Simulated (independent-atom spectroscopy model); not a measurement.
# X-ray reflectivity of CeO₂ / GaN

Simulated: specular X-ray reflectivity by Parratt recursion with Névot-Croce roughness and Henke factors; no beam divergence or background; θ is the grazing angle of incidence, not 2θ. Photon energy 6930.3 eV; layers from the top.

```
layer  density (g/cm³)  thickness (nm)  roughness of its top (nm)
 CeO₂             6.35            4.25                        0.8
  GaN             6.15       substrate                       0.87
```

(θ (°), log₁₀ R): (0.100, -0.04), (0.150, -0.06), (0.200, -0.08), (0.250, -0.11), (0.300, -0.15), (0.350, -0.21), (0.400, -0.63), (0.450, -1.28), (0.500, -1.62), (0.550, -1.85), (0.600, -2.03), (0.650, -2.18), (0.700, -2.31), (0.750, -2.43), (0.800, -2.56), (0.850, -2.68), (0.900, -2.80), (0.950, -2.93), (1.000, -3.06), (1.050, -3.19), (1.100, -3.34), (1.150, -3.48), (1.200, -3.63), (1.250, -3.79), (1.300, -3.94), (1.350, -4.10), (1.400, -4.26), (1.450, -4.41), (1.500, -4.56), (1.550, -4.70), (1.600, -4.82), (1.650, -4.94), (1.700, -5.04), (1.750, -5.14), (1.800, -5.24), (1.850, -5.33), (1.900, -5.43), (1.950, -5.53), (2.000, -5.64), (2.050, -5.75), (2.100, -5.87), (2.150, -5.99), (2.200, -6.12), (2.250, -6.26), (2.300, -6.40), (2.350, -6.55), (2.400, -6.71), (2.450, -6.87), (2.500, -7.03), (2.550, -7.19)

The reflectivity stays below one half from 0.4° on. Away from its ends the grid shows no minima deeper than 0.02 in log₁₀ R, and log₁₀ R is -7.2 at 2.55°.
